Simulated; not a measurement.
CaC2 in space group C2/m (No. 12; Ca on 4i, C on 4i, C on 4i) under volume change, plane-wave PAW PBE, shape and atoms relaxed at each volume.

| V (Å³/atom) | E − E(relaxed) (meV/atom) | P (GPa) | gap on the k-mesh (eV) |
|---|---|---|---|
| 14.870 | 26.3 | 6.23 | 2.00 |
| 15.361 | 11.1 | 3.82 | 2.11 |
| 15.851 | 2.6 | 1.76 | 2.21 |
| 16.341 | 0.0 | -0.01 | 2.30 |
| 16.831 | 2.4 | -1.50 | 2.39 |
| 17.321 | 9.0 | -2.79 | 2.47 |
| 17.812 | 19.3 | -3.90 | 2.53 |

Task: What does a third-order Birch–Murnaghan fit give for V₀, B₀ and B′?

Result: V₀ = 16.34 Å³/atom, B₀ = 54.2 GPa, B′ = 4.2.

Task: How does the gap respond to pressure near equilibrium?

Result: dE_g/d ln V ≈ 2.9 eV, so dE_g/dP = −(dE_g/d ln V)/B₀ ≈ -54 meV/GPa (for the gap sampled on this mesh).

The workflow started from a Materials Project entry (that database holds measured and hypothetical structures alike); the Crystallography Open Database copy checked does not list it. COD files the formula under space group No. 2, so this cell is another polymorph or a model. Its standing as an ambient phase is unchecked. Symmetry was held in the PBE relaxation; its stability against distortions is not shown here.

Potentials: the later of the program's two PAW sets.
